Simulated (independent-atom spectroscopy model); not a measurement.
# X-ray reflectivity of SiO₂ / TiSi₂ / Ga₂O₃ / Al₂O₃

Model calculation of the specular X-ray reflectivity by Parratt recursion with Névot-Croce roughness and Henke factors; no beam divergence or background; θ is the grazing angle of incidence, not 2θ. Photon energy 6930.3 eV; layers from the top.

```
layer  density (g/cm³)  thickness (nm)  roughness of its top (nm)
 SiO₂             2.08            9.02                       0.45
TiSi₂             3.81            22.8                       0.49
Ga₂O₃              5.3            4.36                       0.81
Al₂O₃             3.95       substrate                       0.53
```

(θ (°), log₁₀ R): (0.080, -0.01), (0.110, -0.01), (0.140, -0.01), (0.170, -0.02), (0.200, -0.02), (0.230, -0.03), (0.260, -0.05), (0.290, -0.10), (0.320, -0.31), (0.350, -2.05), (0.380, -1.82), (0.410, -1.86), (0.440, -1.71), (0.470, -2.02), (0.500, -2.90), (0.530, -2.05), (0.560, -1.77), (0.590, -1.88), (0.620, -2.37), (0.650, -2.91), (0.680, -2.43), (0.710, -2.28), (0.740, -2.47), (0.770, -3.08), (0.800, -4.83), (0.830, -3.44), (0.860, -3.33), (0.890, -3.77), (0.920, -4.22), (0.950, -3.59), (0.980, -3.44), (1.010, -3.63), (1.040, -3.92), (1.070, -3.68), (1.100, -3.44), (1.130, -3.41), (1.160, -3.54), (1.190, -3.69), (1.220, -3.74), (1.250, -3.79), (1.280, -3.95), (1.310, -4.20), (1.340, -4.36), (1.370, -4.44), (1.400, -4.74), (1.430, -5.81), (1.460, -5.41), (1.490, -4.80), (1.520, -4.81), (1.550, -5.16), (1.580, -4.88), (1.610, -4.42), (1.640, -4.26), (1.670, -4.33), (1.700, -4.62), (1.730, -4.80), (1.760, -4.58), (1.790, -4.45), (1.820, -4.53), (1.850, -4.88)

The reflectivity stays below one half from 0.32° on. Away from its ends the grid shows 10 minima deeper than 0.02 in log₁₀ R, and log₁₀ R is -4.9 at 1.85°.
